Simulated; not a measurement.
Consider the following.

Cs₂MnSe₂:
```cif
data_Cs4Mn2Se4
_chemical_formula_sum 'Mn2 Se4 Cs4'
_space_group_name_H-M_alt 'P 1'
_space_group_IT_number 1
_cell_length_a 8.67070
_cell_length_b 8.67070
_cell_length_c 8.67070
_cell_angle_alpha 136.493
_cell_angle_beta 128.547
_cell_angle_gamma 69.608
loop_
_space_group_symop_operation_xyz
  'x, y, z'
loop_
_atom_site_label
_atom_site_type_symbol
_atom_site_fract_x
_atom_site_fract_y
_atom_site_fract_z
_atom_site_occupancy
Mn1 Mn 0.00000 0.00000 0.00000 1
Mn2 Mn 0.00000 0.50000 0.50000 1
Se1 Se 0.91902 0.84602 0.57300 1
Se2 Se 0.08098 0.65398 0.92700 1
Se3 Se 0.72698 0.15398 0.07300 1
Se4 Se 0.27302 0.34602 0.42700 1
Cs1 Cs 0.51752 0.60247 0.41505 1
Cs2 Cs 0.48248 0.89753 0.08495 1
Cs3 Cs 0.81259 0.39753 0.91505 1
Cs4 Cs 0.18741 0.10247 0.58495 1
```
The run is spin-polarised.

This is the PBEsol-relaxed structure.

Question: All from DFT-PBEsol with PAW potentials, unless another level is named. Estimate the magnetic order.

Answer: antiferromagnetic.

Space group Ibam. The workflow started from an entry of the Crystallography Open Database (COD). Its standing as an ambient phase is unchecked. The cell was relaxed with PBEsol under the symmetry of its start, as lowered by the spin order; whether a distortion lowers the energy is not shown. The final state is antiferromagnetic, chosen from 2 collinear starts compared on coarse meshes (ties went to the first, and starts can fall back to one state), not a proven ground state. No Hubbard U is applied. Scalar-relativistic: spin–orbit coupling is off unless named, which matters more the heavier the elements.

Potentials: the later of the program's two PAW sets.
